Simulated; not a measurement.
ReC (CsCl type), relaxed with PBE (plane waves, PAW): a = b = c = 2.6920 Å, α = β = γ = 90.00°.

```
Quantity              Result
--------------------  ------
ΔH_f (eV/atom)          1.08
B₀ by P(V) fit (GPa)     396
```

### Question
The same phase is relaxed and computed with PBEsol in the same code. What are the cell and these values now?

### Answer
a = b = c = 2.6695 Å, α = β = γ = 90.00°.

- ΔH_f (eV/atom): 0.97
- B₀ by P(V) fit (GPa): 427

Constructed cells (a structure type filled with these elements, in neither database checked): ReC, CsCl type. Unstable at this level: ReC, CsCl type with PBEsol. All cells were relaxed under the symmetry of their starts (and spin orders); stability against distortions was not tested throughout. Rows with no word on spin ran without spin polarisation. Scalar-relativistic: spin–orbit coupling is off unless named, which matters more the heavier the elements.

Potentials: the earlier of the program's two PAW sets. The files were generated under PBE; for other functionals the program regenerates the frozen cores, and for LDA and PBEsol the local potential too.

The program is a plane-wave DFT code.

Formation energies count from the lowest solids of the elements computed at the same level, not from gases.
